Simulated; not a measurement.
Q: LiNbO2 in space group P6_3/mmc (No. 194; Li on 2a, Nb on 2d, O on 4f) is relaxed with PBEsol (plane waves, PAW). What lattice parameters of the conventional cell result?

A: a = 2.892 Å, c = 10.393 Å.

Q: Give the free coordinates with the occupied sites.

A: In one choice of origin and axes:

```json
[
 {"atom": "Li", "site": "2a", "symmetry": "-3m.", "x": "0.0000", "y": "0.0000", "z": "0.0000"},
 {"atom": "Nb", "site": "2d", "symmetry": "-6m2", "x": "0.6667", "y": "0.3333", "z": "0.2500"},
 {"atom": "O", "site": "4f", "symmetry": "3m.", "x": "0.3333", "y": "0.6667", "z": "0.1234"}
]
```

Q: Is it a metal or does it have a gap at this level?

A: A gap of 1.66 eV, direct.

The first step of the workflow began from a Materials Project structure, measured or hypothetical; the Crystallography Open Database files this formula in space group No. 194, but the cells were not matched. Its standing as an ambient phase is unchecked. The PBEsol relaxation kept the symmetry of its start; whether a distortion lowers the energy is not shown. No spin polarisation was allowed. Spin–orbit coupling is left out wherever it is not named.

Potentials: the later of the program's two PAW sets.
